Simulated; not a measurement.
Bi (hcp (Mg type), P6_3/mmc) at seven volumes, LDA in a plane-wave PAW code, shape and atoms relaxed at each. One row is withheld.

```
V (Å³/atom)  P (GPa)
-----------  -------
26.828          7.52
27.712          4.57
28.596          2.08
29.481          0.00
30.365         -1.75
31.250         -3.22
32.134             ?
```

**Question.** Fit the shown pressures and predict the withheld one.

**Answer.** P = (3/2)B₀(x^(7/2) − x^(5/2))[1 + (3/4)(B′ − 4)(x − 1)] with x = (V₀/V)^(2/3). Least squares on the six rows gives V₀ = 29.481 Å³/atom, B₀ = 63.6 GPa, B′ = 4.81. At V = 32.134, x = 0.9442 and P = -4.46 GPa. The run itself gave -4.46 GPa.

The workflow started from an entry of the Crystallography Open Database (COD, 298 K), which files this formula under 2 space groups. It is not the phase usual at ambient conditions (space group No. 166). Symmetry was held in the LDA relaxation; its stability against distortions is not shown here. The volume moved by -72 % from the start of the relaxation. The filed cell has the hexagonal axes of ordinary rhombohedral bismuth but holds only two atoms, too few for its size, hence the collapse. The hcp crystal here is best taken as hypothetical. Spin–orbit coupling is left out wherever it is not named.

Potentials: the later of the program's two PAW sets.
